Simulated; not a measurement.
SiRu:
```xyz
8
Lattice="4.7064 0.0000 0.0000 0.0000 4.7064 0.0000 0.0000 0.0000 4.7064" Properties=species:S:1:pos:R:3 pbc="T T T"
Si     0.7644     1.5888     3.1175
Si     1.5888     3.1175     0.7644
Si     3.1175     0.7644     1.5888
Si     3.9420     3.9420     3.9420
Ru     4.0971     2.9625     1.7439
Ru     2.9625     1.7439     4.0971
Ru     1.7439     4.0971     2.9625
Ru     0.6093     0.6093     0.6093
```

Relaxed with r²SCAN. Special points in fractions of this cell's reciprocal vectors: Γ (0.000, 0.000, 0.000); X (0.000, 0.500, 0.000); M (0.500, 0.500, 0.000); R (0.500, 0.500, 0.500); X1 (0.500, 0.000, 0.000).

**Question.** List the band energies nearest the valence-band maximum at these points for r²SCAN (plane waves, PAW).

**Answer.** In eV from the valence-band maximum; about four levels below and three above (degenerate sets whole), none deeper than 8.9 eV; points with the same levels are listed once.

| k | below | above |
|---|---|---|
| Γ | -0.56 -0.56 -0.56 -0.38 -0.38 | 1.16 1.16 1.16 |
| X | -1.00 -1.00 -0.17 -0.17 | 0.36 0.36 2.49 2.49 |
| M | -1.77 -1.77 -0.94 -0.94 | 1.13 1.13 1.69 1.69 |
| R | -1.17 -1.17 -1.17 -1.17 | 0.81 0.81 0.81 0.81 |

Space group P2_13. Symmetry was held in the r²SCAN relaxation. The run is not spin-polarised. Spin–orbit coupling is left out wherever it is not named.

Potentials: the earlier of the program's two PAW sets.
